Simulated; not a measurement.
ZnCu$_{2}$SiTe$_{4}$ in space group I-42m (No. 121; Zn on 2a, Si on 2b, Cu on 4d, Te on 8i) at seven volumes, LDA (plane waves, PAW), shape and atoms relaxed at each. One row is withheld.

```
V (Å³/atom)  P (GPa)
-----------  -------
22.922          7.63
23.678             ?
24.433          2.11
25.189          0.00
25.945         -1.77
26.700         -3.26
27.456         -4.51
```

Task: Fit the shown pressures and predict the withheld one.

Result: Third-order Birch–Murnaghan: P = (3/2)B₀(x^(7/2) − x^(5/2))[1 + (3/4)(B′ − 4)(x − 1)] with x = (V₀/V)^(2/3). Least squares on the six rows gives V₀ = 25.189 Å³/atom, B₀ = 64.39 GPa, B′ = 4.83. At V = 23.678, x = 1.0421 and P = 4.63 GPa. The run itself gave 4.63 GPa.

The workflow started from a Materials Project entry (that database holds measured and hypothetical structures alike); the Crystallography Open Database copy checked does not list it. Its standing as an ambient phase is unchecked. The LDA relaxation kept the symmetry of its start; whether a distortion lowers the energy is not shown. The run is not spin-polarised. Spin–orbit coupling is left out wherever it is not named.

Potentials: the later of the program's two PAW sets.
